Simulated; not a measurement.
Relaxed TiS2 (CdI2 type):

```
CELL_PARAMETERS angstrom
      3.36059     0.00000     0.00000
     -1.68029     2.91036     0.00000
      0.00000     0.00000     5.52244
ATOMIC_POSITIONS crystal
  Ti 0.00000 0.00000 0.00000
  S  0.33333 0.66667 0.25857
  S  0.66667 0.33333 0.74143
```

Scan: atom 2 (S, nearest neighbour Ti at 2.409 Å; its periodic images, 3.4 Å or more away, move with it) is displaced along Cartesian [111], direction (0.577, 0.577, 0.577) in Cartesian axes, by s. The other atoms stay.

Level of theory: PBE-D3(BJ) (plane waves to 420 eV, PAW, scalar-relativistic). k mesh 13×13×7 (Γ-centred), Fermi-Dirac smearing 0.05 eV. Energies are smeared free energies. Stress and pressure are positive under compression. Left out: 2 of 11 points, with atoms too close for the PAW data. With partly filled bands, energies and forces of such displacements shift with the k mesh and the smearing. F∥ is the force on the atom along that direction. At this level the bands of TiS2 touch or barely overlap. TiS2 is run without spin polarisation. TiS2 was relaxed with its symmetry unable to fall. ΔE is measured from the undisplaced structure.

```tsv
s (Å)	P (GPa)	F∥ (eV/Å)	ΔE (meV/cell)
-0.432	14.2	4.495	___
-0.288	___	2.579	333
-0.144	3.4	1.087	74
0.000	0.0	0.003	0
0.144	-2.3	-0.740	57
0.288	-3.7	-1.197	199
0.432	-4.5	-1.520	396
0.576	-4.9	-1.795	635
0.720	-4.9	-2.050	912
```

**Question.** What belongs in the gaps?

**Answer.** 
- -0.432, ΔE (meV/cell): 838
- -0.288, P (GPa): 8.1

(For displaced atoms, the force is minus the slope of the energy, and its curvature is a force constant, which sets phonon frequencies.)
